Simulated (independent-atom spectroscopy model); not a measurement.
Sc₂BC₂: X-ray fluorescence

Material: Sc₂BC₂, density 3.509 g/cm³ (from a cell in the Crystallography Open Database). Calculated with the Sherman equation for a thick sample under monochromatic light: primary fluorescence only, ideal detector. Only a fixed set of main lines is modelled (Kα, Kβ; from Sc Lℓ, Lη, Lα, Lβ1-4,6,15, Lγ1-3; from Gd Mα and Mβ, which are rough), and Siegbahn partners within 80 eV are merged at their weighted mean. Lines under 1 keV or 0.3 % are left out.

Input settings:

```yaml
task: "xrf"
elements: ["Sc", "B", "C"]
counts: [2, 1, 2]
density: 3.509   # g/cm^3
photon_energy: 30.0   # keV
incidence_angle: 90   # deg
take_off_angle: 30   # deg
```

Conditions: 30 keV photons, incidence 90°, take-off 30° from the surface.

```csv
energy (keV),assignment,relative intensity,depth (μm)
4.089,"Sc Kα1,2",100.0,14
4.460,"Sc Kβ1,3",16.3,18
```

The depth is the 1/e sampling depth of each line in this geometry.

No peak is listed for B, C: its lines are not excited, lie outside the range or fall under the cut.
